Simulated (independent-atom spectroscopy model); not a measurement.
X-ray reflectivity of CuO / MgF₂ / Si

Calculated: specular X-ray reflectivity by Parratt recursion with Névot-Croce roughness and Henke factors; no beam divergence or background; θ is the grazing angle of incidence, not 2θ. Photon energy 8047.8 eV; layers from the top.

| layer | density (g/cm³) | thickness (nm) | roughness of its top (nm) |
| --- | --- | --- | --- |
| CuO | 6.27 | 14.6 | 0.28 |
| MgF₂ | 3.05 | 12.3 | 0.39 |
| Si | 2.33 | substrate | 0.93 |

(θ (°), log₁₀ R): (0.090, 0.00), (0.130, -0.01), (0.170, -0.01), (0.210, -0.01), (0.250, -0.02), (0.290, -0.06), (0.330, -0.17), (0.370, -0.40), (0.410, -0.93), (0.450, -2.11), (0.490, -1.64), (0.530, -1.50), (0.570, -1.64), (0.610, -1.88), (0.650, -2.26), (0.690, -2.88), (0.730, -2.73), (0.770, -2.38), (0.810, -2.33), (0.850, -2.48), (0.890, -2.75), (0.930, -3.12), (0.970, -3.47), (1.010, -3.35), (1.050, -3.06), (1.090, -2.94), (1.130, -3.01), (1.170, -3.25), (1.210, -3.63), (1.250, -3.95), (1.290, -3.85), (1.330, -3.61), (1.370, -3.47), (1.410, -3.47), (1.450, -3.62), (1.490, -3.93), (1.530, -4.32), (1.570, -4.34), (1.610, -4.09), (1.650, -3.93), (1.690, -3.89), (1.730, -3.97), (1.770, -4.19), (1.810, -4.53), (1.850, -4.75), (1.890, -4.56), (1.930, -4.35), (1.970, -4.27), (2.010, -4.30), (2.050, -4.45), (2.090, -4.71), (2.130, -5.01), (2.170, -4.99), (2.210, -4.78), (2.250, -4.64), (2.290, -4.62), (2.330, -4.71), (2.370, -4.91), (2.410, -5.19), (2.450, -5.33)

The reflectivity stays below one half from 0.37° on. Away from its ends the grid shows 7 minima deeper than 0.02 in log₁₀ R, and log₁₀ R is -5.3 at 2.45°.
